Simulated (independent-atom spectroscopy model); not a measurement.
Calculated: angle-resolved photoelectron peak ratio of a uniform film on a substrate, with effective attenuation lengths from TPP-2M inelastic mean free paths (nominal band gaps) corrected for elastic scattering by the single-scattering albedo, Dirac-Hartree-Slater cross sections, magic-angle geometry in the dipole approximation. Angles are from the surface normal. Film Hf (11.95 g/cm³) on SrTiO₃ (5.12 g/cm³), photon energy 1486.7 eV, peaks Hf 4d5/2 (film) and O 1s (substrate).

Attenuation lengths: 1.92 nm for the film peak in the film, 1.53 nm for the substrate peak in the film and 1.58 nm in the substrate.

Question: The model is R = R∞·[1 − exp(−d/(L_f cos θ))]/exp(−d/(L_s cos θ)), with L_f and L_s the lengths of the film and substrate peaks in the film, and R∞ = 2.947 the ratio of the two bulk signals. How thick is the film?

```csv
emission angle (°),film/substrate ratio
0,1.81
10,1.84
20,1.97
30,2.20
40,2.62
45,2.95
50,3.42
55,4.09
```

Answer: d = 0.84 nm. At normal emission 1 − exp(−d/L_f) = 0.354 and exp(−d/L_s) = 0.578, which gives R ≈ 1.81.
